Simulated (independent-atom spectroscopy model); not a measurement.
## Microprobe k-ratios of Fe₁₁Mo₆C₅

Material: Fe₁₁Mo₆C₅, density 8.751 g/cm³ (from a DFT-relaxed cell). k-ratios are calculated against notional pure-element standards by Monte Carlo with 8000 tracks; absorption is included, secondary fluorescence is not, and H to Be give no line. Absorption of lines under 1 keV comes from tables that are poor there, so their k-ratios are uncertain by tens of per cent; lines near an edge of the matrix are ill-defined too.

Input settings:

```yaml
task: "epma"
elements: ["Fe", "Mo", "C"]
counts: [11, 6, 5]
density: 8.751   # g/cm^3
beam_energy: 15.0   # keV
take_off_angle: 52.5   # deg
```

Beam 15 keV at normal incidence, take-off angle 52.5°.

```
 line  mass share (%)  k-ratio  k / mass fraction  escaping fraction  mean depth (nm)
Fe Kα            49.1    0.501               1.02               0.97              150
Mo Lα            46.1    0.415               0.90               0.84              190
 C Kα             4.8   0.0160               0.33               0.13              220
```

Run: 0.71 s of CPU time on 1 thread of Intel(R) Xeon(R) Processor @ 2.60GHz (shared host), peak memory 0.87 GiB. The time includes the standards where they had not yet been cached.
